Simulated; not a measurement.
Input file for the unnamed code:

Unnamed-code input:
```yaml
crystal:
  lattice:
    - [0.0, 3.0130823403, 3.0130823403]
    - [3.0130823403, 0.0, 3.0130823403]
    - [3.0130823403, 3.0130823403, 0.0]
  atoms:
    - { symbol: Sr, position: [0.0, 0.0, 0.0] }
kpoints:
  mp_grid: { grid: [8, 8, 8] }
basis: { xc_grid: 2 }
hamiltonian:
  xc: pbe
  pseudopotentials: { paw: { folder: ./paw }, kind: paw }
scf:
  occupations: { method: gaussian, width: 0.01 }
relax:
  f_tol: 0.01
  max_steps: 60
  cell: { stress_tol: 0.004 }
output: { eigenvalues: true }
```

Output (shortened):

```
Relaxation: its limit of steps is 60 (relax.max_steps)
Pseudopotentials: kind: paw
Pseudopotential: Sr, paw, valence charge 10
Functional definition: PBE
Crystal: 1 atoms, lattice volume = 54.710 Å³
Basis set: ecut = 420 eV, 1067 PW (Γ), exchange–correlation on 60×60×60 points (8 copies of the dense FFT grid, shifted against one another)
Bands: 9, of which v1, the nominal top of the filled ones, is band 5 counted from 1 (4 counted from 0)
Symmetry: 48 space group operations
Space group: Fm-3m (ITA 225), of the structure as read, at distance tolerance 3.8e-5 Å
k-points: 29 of 512
Initial density: superposition of atomic densities (chi_scale 0.1, normalization cell)
Initial wavefunctions: pseudopotential atomic-orbital guess
Eigensolver: davidson
Functional: x = pbe(κ = 0.804, μ = 0.2195149727645171), c = pbe(β = 0.06672455060314922)
SCF iter   1: F=—  HF=-3544.239792 eV  |F-HF|=—  |Δ(HF+E_count)|=         —  Δρ=5.25e-3  dr2=1.85e-2  ethr=3.10e-3  ⟨swp⟩=8.2  Hψ=2489  notcnv=0
all-band conjugate gradients solve this SCF's bands
preconditioner: auto → none
SCF iter   2: F=—  HF=-3544.244634 eV  |F-HF|=—  |Δ(HF+E_count)|=   4.84e-3  Δρ=2.74e-3  dr2=4.70e-3  ethr=1.85e-4  ⟨swp⟩=2.0  Hψ=610  notcnv=0
SCF iter   3: F=—  HF=-3544.246338 eV  |F-HF|=—  |Δ(HF+E_count)|=   1.70e-3  Δρ=2.56e-4  dr2=3.23e-5  ethr=4.70e-5  ⟨swp⟩=2.6  Hψ=400  notcnv=0
SCF iter   4: F=—  HF=-3544.246336 eV  |F-HF|=—  |Δ(HF+E_count)|=   1.90e-6  Δρ=5.14e-5  dr2=1.30e-6  ethr=3.23e-7  ⟨swp⟩=2.3  Hψ=409  notcnv=0
SCF iter   5: F=—  HF=-3544.246337 eV  |F-HF|=—  |Δ(HF+E_count)|=   9.32e-7  Δρ=2.21e-5  dr2=1.86e-7  ethr=1.00e-9  ⟨swp⟩=8.5  Hψ=1663  notcnv=0
SCF iter   6: F=-3544.246337 eV  HF=-3544.246337 eV  |F-HF|=8.00e-9  |Δ(HF+E_count)|=   3.85e-8  Δρ=6.64e-6  dr2=1.78e-8  ethr=1.00e-9  ⟨swp⟩=4.2  Hψ=818  notcnv=0
SCF 1 converged in 6 iterations: F = -3544.246337 eV  dr2 = 1.78e-8
relax step   1: F+E_penalty+E_count = -3544.24633699 eV  Δ(F+E_penalty+E_count) = +0.000e0 eV  max|allowed force component| = 0.000e0 eV/Å  Δτ_max = 0.0000 Å  P = -0.044 GPa  Ω = 54.710 Å³  (6 SCF iters, dr2 threshold 1.00e-7 eV, accepted)
density extrapolation: transplant  |δρ|_rms = 5.407e-3 e/Å³  SAD shift = 4.202e-4 e/Å³
Crystal: 1 atoms, lattice volume = 54.643 Å³
Initial density: handed on by an earlier stage of this run
Initial wavefunctions: those handed on with the density
iter 1 solved again at ethr=1.45e-9 eV; its pass at ethr=3.10e-3 eV (dr2=1.45e-7 eV) is discarded
SCF iter   1: F=—  HF=-3544.246353 eV  |F-HF|=—  |Δ(HF+E_count)|=         —  Δρ=1.72e-5  dr2=1.66e-7  ethr=1.45e-9  ⟨swp⟩=3.1  Hψ=2594  notcnv=0
preconditioner: auto → none
SCF iter   2: F=—  HF=-3544.246353 eV  |F-HF|=—  |Δ(HF+E_count)|=   1.42e-7  Δρ=7.52e-6  dr2=3.79e-8  ethr=1.45e-9  ⟨swp⟩=1.0  Hψ=261  notcnv=0
SCF iter   3: F=-3544.246353 eV  HF=-3544.246353 eV  |F-HF|=7.78e-11  |Δ(HF+E_count)|=   4.86e-9  Δρ=7.67e-7  dr2=3.39e-10  ethr=4.84e-11  ⟨swp⟩=4.0  Hψ=1008  notcnv=0
SCF 2 converged in 3 iterations: F = -3544.246353 eV  dr2 = 3.39e-10
relax step   2: F+E_penalty+E_count = -3544.24635275 eV  Δ(F+E_penalty+E_count) = -1.576e-5 eV  max|allowed force component| = 0.000e0 eV/Å  Δτ_max = 0.0000 Å  P = -0.029 GPa  Ω = 54.643 Å³  energy of the carried Pulay correction = +5.740e-7 eV  (3 SCF iters, dr2 threshold 4.84e-9 eV, accepted)
density extrapolation: transplant  |δρ|_rms = 5.415e-3 e/Å³  SAD shift = 8.055e-4 e/Å³
Crystal: 1 atoms, lattice volume = 54.515 Å³
iter 1 solved again at ethr=5.04e-9 eV; its pass at ethr=3.10e-3 eV (dr2=5.04e-7 eV) is discarded
SCF iter   1: F=—  HF=-3544.246365 eV  |F-HF|=—  |Δ(HF+E_count)|=         —  Δρ=2.39e-5  dr2=3.62e-7  ethr=5.04e-9  ⟨swp⟩=3.1  Hψ=2597  notcnv=0
preconditioner: auto → none
SCF iter   2: F=—  HF=-3544.246365 eV  |F-HF|=—  |Δ(HF+E_count)|=   9.77e-8  Δρ=1.16e-5  dr2=9.25e-8  ethr=3.62e-9  ⟨swp⟩=1.0  Hψ=261  notcnv=0
SCF iter   3: F=-3544.246365 eV  HF=-3544.246365 eV  |F-HF|=1.06e-10  |Δ(HF+E_count)|=   1.81e-8  Δρ=6.19e-7  dr2=2.10e-10  ethr=2.09e-11  ⟨swp⟩=4.7  Hψ=1121  notcnv=0
SCF 3 converged in 3 iterations: F = -3544.246365 eV  dr2 = 2.10e-10
relax step   3: F+E_penalty+E_count = -3544.24636533 eV  Δ(F+E_penalty+E_count) = -1.258e-5 eV  max|allowed force component| = 0.000e0 eV/Å  Δτ_max = 0.0000 Å  P = +0.000 GPa  Ω = 54.515 Å³  energy of the carried Pulay correction = +1.673e-6 eV  (3 SCF iters, dr2 threshold 2.09e-9 eV, accepted)
Crystal: 1 atoms, lattice volume = 54.515 Å³
Initial wavefunctions: pseudopotential atomic-orbital guess (no wavefunctions were taken with the density)
iter 1 solved again at ethr=8.19e-8 eV; its pass at ethr=3.10e-3 eV (dr2=8.19e-6 eV) is discarded
SCF iter   1: F=—  HF=-3544.246368 eV  |F-HF|=—  |Δ(HF+E_count)|=         —  Δρ=1.72e-6  dr2=4.88e-10  ethr=8.19e-8  ⟨swp⟩=4.3  Hψ=3605  notcnv=0
preconditioner: auto → none
SCF iter   2: F=—  HF=-3544.246364 eV  |F-HF|=—  |Δ(HF+E_count)|=   4.59e-6  Δρ=4.78e-7  dr2=2.36e-11  ethr=4.88e-12  ⟨swp⟩=3.6  Hψ=564  notcnv=0
SCF iter   3: F=—  HF=-3544.246364 eV  |F-HF|=—  |Δ(HF+E_count)|=  6.50e-11  Δρ=1.93e-7  dr2=4.32e-12  ethr=2.36e-13 (applied; sched 1.00e-12)  ⟨swp⟩=3.0  Hψ=407  notcnv=0
SCF iter   4: F=-3544.246364 eV  HF=-3544.246364 eV  |F-HF|=4.55e-13  |Δ(HF+E_count)|=  1.18e-11  Δρ=6.52e-9  dr2=1.01e-14  ethr=1.00e-12  ⟨swp⟩=4.2  Hψ=1106  notcnv=0
SCF 4 converged in 4 iterations: F = -3544.246364 eV  dr2 = 1.01e-14
relax step   4: F+E_penalty+E_count = -3544.24636370 eV  Δ(F+E_penalty+E_count) = +1.629e-6 eV  max|allowed force component| = 0.000e0 eV/Å  Δτ_max = 0.0000 Å  P = +0.000 GPa  Ω = 54.515 Å³  stress off target by 1.00e-4 GPa  SCF on the basis re-selected at this cell (its energy is not comparable with the rows above)  (4 SCF iters)
basis re-selected at this cell: Δ(F+E_penalty+E_count) = +1.629e-6 eV, ΔP =  0.000 GPa vs the last step
SCF converged after 4 iterations
Stability not checked (too_few_readings)
Free energy (F): -3544.246364 eV
Harris-Foulkes:  -3544.246364 eV  (|F-HF|=4.55e-13)
Internal energy: -3544.246153 eV  (E = F + TS)
E sigma→0 (E₀):  -3544.246258 eV
Entropy (-TS):   -0.000211 eV (-0.211 meV/atom)
Fermi energy:    5.170908 eV
--- Per-component energies (eV) ---
  E_band       = -135.322630
  E_kinetic    = 229.122785
  E_local      = -787.396080  (includes V_loc(G=0)·N_el)
  E_nonlocal   = 233.962011
  E_hartree    = 192.141304
  E_xc         = -173.320171
  E_vxc        = -152.950043  (∫ρ·V_xc dr)
  E_paw        = -2690.324979  (= ΣΔE_a)
  E_vpaw       = -42.343901  (= ΣTr[D̂ρ^β])
  E_aug_tail   = -0.000014  (compensation charges beyond the density's cutoff)
  E_ewald      = -548.431011
  E_smearing   = -0.000211  (= −TS)
  E_closure    =  0.000000  (closes the sum)
  Σ components = -3544.246364   (vs F -3544.246364, Δ=0.00e0)
  [band-id]    e_kinetic+e_local+e_nonlocal+2·e_hartree+e_vxc+e_vpaw+e_augmentation_tail = -135.322632   (vs E_band -135.322630, Δ=-1.37e-6)
--- Forces (eV/Å), atoms counted from 1 ---
  atom   1  Sr     0.00000000     0.00000000     0.00000000
  max |Σ_I F_I| component: 0.0 eV/Å
--- Stress (GPa, compression-positive) ---
        0.000100       0.000000       0.000000
        0.000000       0.000100       0.000000
        0.000000       0.000000       0.000100
  P = ⅓ Tr σ = 0.0001 GPa (0.001 kbar)
  The stress holds the Pulay correction. Without it, at fixed plane waves, as pw.x and ABINIT print it: P = -0.0013 GPa
  The stress includes an estimate of the error left by incomplete SCF convergence (largest component 0.0000 GPa).
--- Band table (eV; the first three rows and the last of 29) ---
  k-point 0: bands = ["-31.4172", "-13.3044", "-13.3044", "-13.3044", "1.4962", "7.5155", "7.5155", "7.5155", "8.9965"]
  k-point 1: bands = ["-31.4151", "-13.3348", "-13.3085", "-13.3085", "1.7473", "7.1451", "7.6225", "7.6225", "8.8602"]
  k-point 2: bands = ["-31.4100", "-13.4072", "-13.3183", "-13.3183", "2.4445", "6.4212", "7.6660", "7.6660", "8.9398"]
  k-point 28: bands = ["-31.3979", "-13.4370", "-13.4370", "-13.3802", "5.2166", "5.7921", "5.7921", "7.4203", "10.3624"]
  band table: 9 of 9 bands, residual norms ≤ 1.0e-3 eV
--- Relaxed structure (3 steps of the walk, 3 accepted, 1 SCFs on fresh bases) ---
  F+E_penalty+E_count = -3544.24636370 eV   max|allowed force component| = 0.000e0 eV/Å   (the final SCF, on the basis selected at the relaxed cell)
to start a new deck from the relaxed geometry:
  cell:  # Å, volume = 54.5153 Å³
    - [0.0, 3.0095120042066053, 3.0095120042066053]
    - [3.0095120042066053, 0.0, 3.0095120042066053]
    - [3.0095120042066053, 3.0095120042066053, 0.0]
  atoms:
    - { symbol: Sr, position: [0.0, 0.0, 0.0] }
```

Cost: very roughly 7 core-seconds on shared cores.

The cell was relaxed with PBE under the symmetry of its start. Scalar-relativistic: spin–orbit coupling is off unless named, which matters more the heavier the elements.

Potentials: the earlier of the program's two PAW sets.

The unnamed code is a plane-wave DFT program.
